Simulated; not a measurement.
# Calculated Bi-209 NMR of the central transition for Bi2Se3

Cell: a structure deposited in the COD, ions relaxed with PBE at fixed cell.

```yaml
crystal:
  lattice:
    - [2.07150, 1.19598, 9.54533]
    - [-2.07150, 1.19598, 9.54533]
    - [0.00000, -2.39196, 9.54533]
  atoms:
    - { symbol: Bi, position: [0.40061, 0.40061, 0.40061] }
    - { symbol: Bi, position: [0.59939, 0.59939, 0.59939] }
    - { symbol: Se, position: [0.00000, 0.00000, 0.00000] }
    - { symbol: Se, position: [0.21115, 0.21115, 0.21115] }
    - { symbol: Se, position: [0.78885, 0.78885, 0.78885] }
```

Sites (sets of like atoms) are named by element and the number of their first atom in this list.

The numbers come from a DFT calculation (PBE, plane waves and PAW, scalar-relativistic, 420 eV cutoff, Γ-centred 9×9×9 k-points, Fermi–Dirac smearing 0.02 eV).

Bi-209 has I = 9/2 and Q = -516.0 mb (Pyykkö 2018); at 21.1 T its Larmor frequency is ν₀ = 146.9 MHz (from the bare nuclear moment; shielding lowers the observed one by a per cent or two). Only the quadrupole interaction is simulated: positions count from each site's isotropic chemical shift, and J coupling is left out, as are shift anisotropy and dipolar coupling, which fast spinning averages.

Problem. Simulate the second-order pattern (fast magic-angle spinning, Gaussian broadening 0.03 kHz) of site Bi (6 Se at 2.86–3.07 Å).

Solution. The calculation gives C_Q = -8.35 MHz and η = 0.00, so ν_Q = 0.348 MHz and the centre of gravity lies at -4.49 ppm (-0.659 kHz).

(offset (kHz), height): (-1.719, 0), (-1.678, 0), (-1.638, 3), (-1.598, 4), (-1.557, 4), (-1.517, 4), (-1.477, 4), (-1.436, 5), (-1.396, 5), (-1.355, 5), (-1.315, 5), (-1.275, 5), (-1.234, 5), (-1.194, 5), (-1.154, 5), (-1.113, 6), (-1.073, 7), (-1.033, 70), (-0.992, 67), (-0.952, 46), (-0.911, 40), (-0.871, 35), (-0.831, 34), (-0.790, 32), (-0.750, 32), (-0.710, 31), (-0.669, 31), (-0.629, 31), (-0.588, 32), (-0.548, 33), (-0.508, 34), (-0.467, 36), (-0.427, 38), (-0.387, 42), (-0.346, 48), (-0.306, 60), (-0.265, 100), (-0.225, 66), (-0.185, 0), (-0.144, 0)

An axis of threefold or higher order runs through Bi, so V_zz lies along it and η is zero.

Spin–orbit coupling is left out, which by the program's warning shifts gradients at and beside heavy atoms such as Bi by some per cent, and by up to a factor of two. Newer work puts Q(²⁰⁹Bi) near −420 mb, which would lower these couplings by about a fifth. With a gap of 0.2 eV on this mesh, small gradients can still move by 0.1 × 10²¹ V/m² or more as the k-mesh gets denser.

Run time: the run behind this (5 atoms in its input) took 24 s on 4 threads of Intel Xeon Platinum 8259CL (Skylake/Cascade Lake), with a peak memory of 0.9 GiB. Launch command: `dft run input.yaml --threads 4 --pin off --max-ram 10240MiB --backend cpu --events-out ev --progress --plain --runs-dir out`. The host was shared with other jobs. The program was a development build.
